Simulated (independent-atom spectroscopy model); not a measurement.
## Electron backscattering and penetration of LaCu₅

Material: LaCu₅, density 8.172 g/cm³ (from a DFT-relaxed cell). Monte Carlo simulation with 6000 electron tracks, free-atom Dirac elastic cross sections and the Joy-Luo stopping power; no straggling, secondaries or channelling.

Input settings:

```yaml
task: "sem"
elements: ["La", "Cu"]
counts: [1, 5]
density: 8.172   # g/cm^3
beam_energy: [5, 7, 20]   # keV
tilt: 0   # deg
```

Beam tilt 0° from the normal.

```
beam (keV)  backscatter coefficient  mean exit energy / beam energy  depth holding 99 % of tracks (nm)  median deposition depth (nm)  radius holding 90 % of exits (nm)
         5                     0.33                            0.71                                120                            38                                 65
         7                     0.34                            0.71                                210                            64                                110
        20                     0.34                            0.71                               1100                           350                                640
```

Run: 1.1 s of CPU time on 1 thread of Intel(R) Xeon(R) Processor @ 2.60GHz (shared host), peak memory 0.87 GiB.
